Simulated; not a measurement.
How far is this TiBe2H6 from the hull?

These are results of DFT PBE, scalar-relativistic, plane waves, PAW, not measurements. All cells share a 420 eV cutoff and Γ-centred k meshes spaced at most about 0.3 Å⁻¹ (about 0.25 or finer for metals, 2π included). Spin is collinear in cells that carry moments; the others ran without spin or lost their moments.

The zero of energy is the elements' standard structures at the same level (H₂ as a molecule); no fitted shifts are applied.

All energies are static (0 K, no zero-point motion). With hydrogen, zero-point motion can shift formation energies by some tens of meV/atom. The magnetic state reached may not be the lowest.

The competitors are the elements and 14 reference phases of this chemical system (from databases or known types, among them BeH2, Ti2Be17, Ti2H3, Ti3Be, Ti4H3, Ti4H5, Ti4H7, TiBe), relaxed at the same level; other known phases may be missing.

The candidate was reached from: ordered vacancies on the A sites of perovskite.

```xyz
9
Lattice="0.0000 3.1033 3.1033 3.1033 0.0000 3.1033 3.1033 3.1033 0.0000" Properties=species:S:1:pos:R:3 pbc="T T T"
Be    4.6549    4.6549    4.6549
Be    1.5516    1.5516    1.5516
Ti    0.0000    0.0000    0.0000
H     0.0000    1.5516    1.5516
H     3.1033    1.5516    1.5516
H     1.5516    0.0000    1.5516
H     1.5516    3.1033    1.5516
H     1.5516    1.5516    0.0000
H     1.5516    1.5516    3.1033
```

Q: Where does it stand against these competitors?

A: Not stable. Its formation energy is 0.055 eV/atom. The lowest competing mixture at this composition is this:

```json
{"phase": "BeH2", "space group": "Ibam (No. 72)", "source": "Materials Project", "share of atoms": "0.6667", "ΔE_f (eV/atom)": "-0.053"}
{"phase": "TiH2", "space group": "I4/mmm (No. 139)", "source": "Materials Project", "share of atoms": "0.3333", "ΔE_f (eV/atom)": "-0.494"}
```

The mixture lies at -0.200 eV/atom, and the candidate lies 0.26 eV/atom above it. The candidate matches no cell in the subsets of the Crystallography Open Database and the Materials Project at hand. The margin is far too high for a likely synthesis. It carries parallel moments up to 1.2 μB.
